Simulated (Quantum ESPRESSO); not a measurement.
Field gradients of BaHCl from the PAW reconstruction of the field gradient on a scalar-relativistic PBE ground state (a modified build of Quantum ESPRESSO, JTH datasets), 30 Ha, k-mesh 5×5×3 through Γ:

```
BaClH
1.0
    4.46572     0.00000     0.00000
    0.00000     4.46572     0.00000
    0.00000     0.00000     7.12315
Ba H Cl
2 2 2
Direct
  0.00000   0.50000   0.79447
  0.50000   0.00000   0.20553
  0.50000   0.50000   0.00000
  0.00000   0.00000   0.00000
  0.50000   0.00000   0.65647
  0.00000   0.50000   0.34353
```
The cell was made here from a computed Materials Project entry: strained by -2 % along the unique axis and by +1 % across it, atoms relaxed (PBE without dispersion, pw.x of Quantum ESPRESSO, symmetry kept). The parent is BaHCl in P4/nmm; whether this form has been observed was not checked. Stability against distortions was not tested.

Vzz is the sum of three terms, each taken along its main axis: the smooth valence density, the ions (nucleus and frozen core) with the augmentation charges of all other spheres, and the all-electron minus smooth density in the atom's own sphere. The split hangs on the datasets.  Cores are frozen. Against all-electron runs on small test molecules, this scheme's |Vzz| missed by −3 to −9 % on Cl. Ba had no test against all-electron runs. Spin–orbit coupling is left out, a limit on Ba.

| site | smooth valence density | ions and other spheres | own sphere | Vzz (a.u.) |
|---|---|---|---|---|
| Ba (atoms 1, 2) | 0.006 | -0.007 | (withheld) | (withheld) |
| Cl (atoms 5, 6) | -0.004 | 0.000 | (withheld) | (withheld) |

Task: Some entries are withheld; supply them.

Result: 
- Ba (atoms 1, 2), own sphere: 0.034
- Ba (atoms 1, 2), Vzz (a.u.): 0.033
- Cl (atoms 5, 6), own sphere: -0.073
- Cl (atoms 5, 6), Vzz (a.u.): -0.078
